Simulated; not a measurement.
# RaIn (NaTl-type structure)

Computed with an electronic-structure code (plane waves, PAW, 600 eV cutoff): PBEsol, scalar-relativistic, no spin polarisation, 6×6×6 k-mesh, Gaussian smearing of 0.05 eV. The datasets are the program's generated set soft_2.

```cif
data_structure
_symmetry_space_group_name_H-M 'P 1'
_symmetry_Int_Tables_number 1
_cell_length_a 5.9735
_cell_length_b 5.9735
_cell_length_c 5.9735
_cell_angle_alpha 60.000
_cell_angle_beta 60.000
_cell_angle_gamma 60.000
_cell_volume 150.72
loop_
_atom_site_label
_atom_site_type_symbol
_atom_site_fract_x
_atom_site_fract_y
_atom_site_fract_z
_atom_site_occupancy
Ra1 Ra 0.75000 0.75000 0.75000 1
Ra2 Ra 0.50000 0.50000 0.50000 1
In1 In 0.00000 0.00000 0.00000 1
In2 In 0.25000 0.25000 0.25000 1
```

The cell came from substitution into a structure type; no database entry of this phase was matched, which doesn't show that none exists.

The cell above was scaled in volume, its shape and atoms being fixed by the lattice's symmetry. Energies are counted from the cell above.

Cell and atoms are those of this level's equilibrium.

```
V (Å³/atom)  ΔE (meV/atom)  P (GPa)
      36.17              ?        ?
      36.93            1.1     0.50
      37.68            0.0     0.01
      38.43            1.1    -0.43
      39.19            4.1    -0.82
```

(1) Fill in the withheld row.

(2) What do the points give for the equilibrium volume, the bulk modulus and its pressure derivative (third-order Birch–Murnaghan)?

Answers:

(1) ΔE (meV/atom): 4.6, P (GPa): 1.05.

(2) V0 = 37.66 Å³/atom, B0 = 23 GPa, B0′ isn't fixed: the energies give 5.6, and a fit of the pressures differs by over 0.35.

B0·V0 = 22.9 GPa × 37.66 Å³ = 5.39 eV/atom sets the scale: near the minimum ΔE ≈ ½ B0 V0 x², with x = V/V0 − 1, and a pressure of 0.23 GPa squeezes the volume by about 1 %. At the ends of the curve: x = −4.0 % predicts 4.2 meV/atom and the run gives 4.6; x = +4.1 % predicts 4.4 meV/atom and the run gives 4.1. The curve is steeper than the parabola on the compressed side and flatter on the expanded side: the bulk modulus rises with pressure.

Scalar-relativistic only: spin–orbit splittings of the heavy atoms' levels are missing. The run is a metal.

Timing: 5 of the runs behind this (PBEsol single point; inputs of 4 atoms) took 5.1 to 24 s of wall time each (median 5.5 s), on 4 threads (processor not recorded). The program was a development build.
